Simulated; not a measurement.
# Calculated with an electronic-structure code: CeSi$_{2}$Os$_{2}$, settings compared

Input:

```yaml
crystal:
  lattice:
    - [0.0, 4.155796, 0.0]
    - [4.155796, 0.0, 0.0]
    - [2.077898, 2.077898, -4.978098]
  atoms:
    - { symbol: Os, position: [0.75, 0.25, 0.5] }
    - { symbol: Os, position: [0.25, 0.75, 0.5] }
    - { symbol: Si, position: [0.375, 0.375, 0.25] }
    - { symbol: Si, position: [0.625, 0.625, 0.75] }
    - { symbol: Ce, position: [0.0, 0.0, 0.0] }
  symmetry: { tolerance: 0.0003 }
kpoints:
  mp_grid: { grid: [5, 5, 5], shift: [0, 0, 0] }
magnetization:
  spin_polarized: false
scf:
  occupations: { method: fermi_dirac }
hamiltonian:
  pseudopotentials: { kind: paw }
  xc: r2scan
basis:
  ecutwfc: 500
output:
  forces: true
  stress: true
  eigenvalues: true
```

The command:

```bash
dft run input.yaml --threads 1 --pin off --max-ram 2560MiB --backend cpu --events-out ev --progress --plain --runs-dir out
```

Origin of the cell: a known structure type with other elements, at an estimated volume, so it need not be a known compound.

The smearing width isn't typed, so it takes its default of 0.1 eV.

Output of this run (shortened):

```
band count auto-derived: 36 (N_el = 52.0; filled up to band 26; 32 by the electrons, moments and atoms)
Pseudopotentials: kind: paw
Pseudopotential: Os, paw, valence charge 16, recommended cutoff 500 eV (meta_gga), Os.paw
Pseudopotential: Si, paw, valence charge 4, recommended cutoff 500 eV (meta_gga), Si.paw
Pseudopotential: Ce, paw, valence charge 12, recommended cutoff 500 eV (meta_gga), Ce.paw
Functional definition: r2SCAN
  exchange = r2scan_x(k0 = k0, k1 = k1, a1 = a1)
  correlation = r2scan_c
Crystal: 5 atoms, lattice volume = 85.975 Å³
Basis set: ecut = 500 eV, 2179 PW (Γ), exchange–correlation on 128×128×180 points (64 copies of the dense FFT grid, shifted against one another)
Bands: 36, of which v1, the nominal top of the filled ones, is band 26 counted from 1 (25 counted from 0)
[… 12 lines left out …]
Initial density: superposition of atomic densities (chi_scale 0.1, normalization cell, long waves kept (reshape's long-wave potential 0.00 eV rms))
Functional: x = r2scan, c = r2scan; τ floored in thin density (d = 2e-4 eV/Å³)
SCF iter   1: F=—  HF=-30670.012844 eV  Δρ=1.19e-1  dr2=6.68e0  dr2_τ=1.81e-1
SCF iter   2: F=—  HF=-30667.649242 eV  Δρ=6.05e-2  dr2=1.52e0  dr2_τ=3.13e-1  defer=26
SCF iter   3: F=—  HF=-30667.078387 eV  Δρ=1.53e-2  dr2=1.05e-1  dr2_τ=9.06e-2  defer=8
SCF iter   4: F=—  HF=-30667.297816 eV  Δρ=5.66e-3  dr2=1.81e-2  dr2_τ=1.69e-3
SCF iter   5: F=—  HF=-30667.062301 eV  Δρ=2.76e-3  dr2=7.37e-3  dr2_τ=1.05e-4
[… 5 lines left out …]
SCF iter  11: F=—  HF=-30666.904353 eV  Δρ=1.31e-4  dr2=2.30e-5  dr2_τ=3.10e-6
SCF iter  12: F=—  HF=-30666.904239 eV  Δρ=2.32e-5  dr2=7.77e-7  dr2_τ=3.15e-8
SCF iter  13: F=—  HF=-30666.904239 eV  Δρ=7.08e-6  dr2=7.41e-8  dr2_τ=1.49e-9
SCF iter  14: F=—  HF=-30666.904239 eV  Δρ=1.81e-6  dr2=7.58e-9  dr2_τ=1.04e-10
SCF iter  15: F=-30666.904239 eV  HF=-30666.904239 eV  Δρ=2.21e-6  dr2=5.55e-9  dr2_τ=3.86e-11
SCF 1 converged in 15 iterations: F = -30666.904239 eV  dr2 = 5.55e-9
SCF converged after 15 iterations
Free energy (F): -30666.904239 eV
Harris-Foulkes:  -30666.904239 eV  (|F-HF|=5.34e-9)
Internal energy: -30666.736900 eV  (E = F + TS)
E sigma→0 (E₀):  -30666.820569 eV
Entropy (-TS):   -0.167338 eV (-33.468 meV/atom)
Fermi energy:    16.328201 eV
--- Per-component energies (eV) ---
  E_band       = -337.979744
  E_kinetic    = 1594.149536
  E_local      = -3370.818914  (includes V_loc(G=0)·N_el)
  E_nonlocal   = -8.108213
  E_hartree    = 1397.954185
  E_xc         = -835.060151
  E_vxc        = -1015.768162  (∫ρ·V_xc dr)
  E_paw        = -24610.062323  (= ΣΔE_a)
  E_vpaw       = -389.701272  (= ΣTr[D̂ρ^β])
  E_aug_tail   = -0.000280  (compensation charges beyond the density's cutoff)
  E_vtau       = 56.358785  (kinetic-family band-sum trace: ∫τ·v_τ [+ j·A + Jᵃ·Aᵃ] dr)
  E_ewald      = -4833.950225
  E_core_change = -0.840515  (= ΣΔE_core)
  E_smearing   = -0.167338  (= −TS)
  Σ components = -30666.904239   (vs F -30666.904239, Δ=0.00e0)
--- Forces (eV/Å), atoms counted from 1 ---
  atom   1  Os     0.000000    -0.000000    -0.000000
  atom   2  Os     0.000000    -0.000000     0.000000
  atom   3  Si     0.000000     0.000000    -0.986461
  atom   4  Si     0.000000     0.000000     0.986461
  atom   5  Ce    -0.000000     0.000000     0.000000
  max |Σ_I F_I| component: 8.67e-19 eV/Å
--- Stress (GPa, compression-positive) ---
       -1.604187       0.000000       0.000000
        0.000000      -1.604187       0.000000
        0.000000       0.000000      -5.809012
  P = ⅓ Tr σ = -3.0058 GPa (-30.058 kbar)
```

The same input was run again with these changes:

1. `crystal.symmetry` { tolerance: 0.0003 } → { detect: false }
2. `crystal.symmetry` { tolerance: 0.0003 } → { detect: false }
3. `scf.occupations.method` fermi_dirac → gaussian; `scf.occupations.width` default → 0.05
4. `scf.n_extra_bands` default → 8

```json
{"run": "base", "end": "converged", "SCF iterations": "15", "P (GPa)": "-3.01", "max force component (eV/Å)": "0.986", "moment (μB)": "–", "ΔE(σ→0) (meV/atom)": "0"}
{"run": "1", "end": "converged", "SCF iterations": "14", "P (GPa)": "-3.01", "max force component (eV/Å)": "0.986", "moment (μB)": "–", "ΔE(σ→0) (meV/atom)": "0.00"}
{"run": "2", "end": "converged", "SCF iterations": "14", "P (GPa)": "-3.01", "max force component (eV/Å)": "0.986", "moment (μB)": "–", "ΔE(σ→0) (meV/atom)": "0.00"}
{"run": "3", "end": "converged", "SCF iterations": "15", "P (GPa)": "-3.24", "max force component (eV/Å)": "0.996", "moment (μB)": "–", "ΔE(σ→0) (meV/atom)": "0.46"}
{"run": "4", "end": "converged", "SCF iterations": "15", "P (GPa)": "-3.01", "max force component (eV/Å)": "0.986", "moment (μB)": "–", "ΔE(σ→0) (meV/atom)": "0.00"}
```

Energies are compared only where functional, datasets, charge and starting cell are the same.

Caveats of the base run: f shells without a U or exact exchange are poorly placed; no spin polarisation, so a magnetic state may lie lower; no spin-orbit coupling, though heavy elements are present; the k mesh is coarse if the cell is a metal.

The base run ran for 10 s on 1 thread of Intel(R) Xeon(R) 6975P-C (Granite Rapids), on a shared host, peak memory 0.65 GiB, from the program's own first density.
